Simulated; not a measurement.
Nb (bcc, W type)

```xyz
1
Lattice="-1.6361 1.6361 1.6361 1.6361 -1.6361 1.6361 1.6361 1.6361 -1.6361" Properties=species:S:1:pos:R:3 pbc="T T T"
Nb     0.0000     0.0000     0.0000
```

The volume is varied about the relaxed value V₀ at fixed cell shape. Symmetry pins the atoms to their sites.

The numbers are results of PBEsol (plane waves to 420 eV, PAW, scalar-relativistic), not measurements. k mesh 19×19×19 (Γ-centred), Fermi-Dirac smearing 0.05 eV. Energies are smeared free energies. Compression counts positive. Nb is run without spin polarisation. Nb was relaxed with its symmetry unable to fall. The relaxation of Nb began in P-1 and ended in this group. The zero of ΔE is the relaxed starting cell. The last digit holds for this mesh only.

```tsv
V (Å³/atom)	ΔE (meV/atom)
16.468	39.8
16.643	27.2
16.818	withheld
16.993	9.5
17.168	4.1
17.344	1.0
17.519	0.0
17.694	1.0
17.869	3.9
18.044	8.6
18.220	15.1
18.395	23.2
18.570	32.9
```

Q: Fit a third-order Birch-Murnaghan form (E₀, V₀, B₀, B₀′ free) to the given rows and predict ΔE at V = 16.818.

A: Least squares on the 12 given rows: ΔE = E₀ + (9V₀B₀/16)·y²·[2 + (B₀′ − 4)y], y = (V₀/V)^(2/3) − 1, with V₀ = 17.518 Å³/atom, B₀ = 183.4 GPa (160.2 GPa = 1 eV/Å³; the term in eV is multiplied by 1000), B₀′ = 3.82, E₀ = 0.00 meV/atom; root-mean-square residual 0.03 meV/atom. At 16.818 the fit gives 17.1 meV/atom; the calculation gives 17.1 meV/atom, the same to the digits shown. For the pressure the fit gives 8.1 GPa against the computed 8.1 GPa.

(Under strain, the slope of the energy per volume gives the stress and its curvature an elastic modulus.)
